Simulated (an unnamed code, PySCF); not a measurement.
# Data sheet of BeF (SMILES [Be][F], multiplicity 2)

| quantity | value | level | conditions |
|---|---|---|---|
| dipole moment | 1.16 D | PBE/def2-TZVPD, PySCF | [1] |
| dipole moment | 1.16 D | PBE/def2-TZVPD, PySCF | [2] |
| dipole moment | 1.23 D | r2SCAN/def2-TZVPD, PySCF | [1] |
| dipole moment | 1.20 D | ωB97X/def2-TZVPD, PySCF | [2] |
| mean static polarisability | 28.9 bohr³ | PBE/def2-TZVPD, PySCF | [1] |
| mean static polarisability | 28.9 bohr³ | PBE/def2-TZVPD, PySCF | [2] |
| mean static polarisability | 27.9 bohr³ | r2SCAN/def2-TZVPD, PySCF | [1] |
| mean static polarisability | 28.5 bohr³ | ωB97X/def2-TZVPD, PySCF | [2] |
| atomisation energy De | 135.7 kcal/mol | CCSD(T)/CBS(def2-TZVPPD,def2-QZVPPD), the unnamed code | [3] |
| vertical ionisation energy (to the singlet) | 9.05 eV | CCSD(T)/CBS(def2-TZVPPD,def2-QZVPPD), the unnamed code | [3] |

[1] gas phase, geometry r2SCAN-D4/def2-TZVPD. [2] gas phase, geometry B3LYP-D3(BJ)/def2-TZVPD. [3] geometry B3LYP-D3(BJ)/def2-TZVP (unnamed code). Frozen core, no spin-orbit coupling.

Read each number with its level of theory.
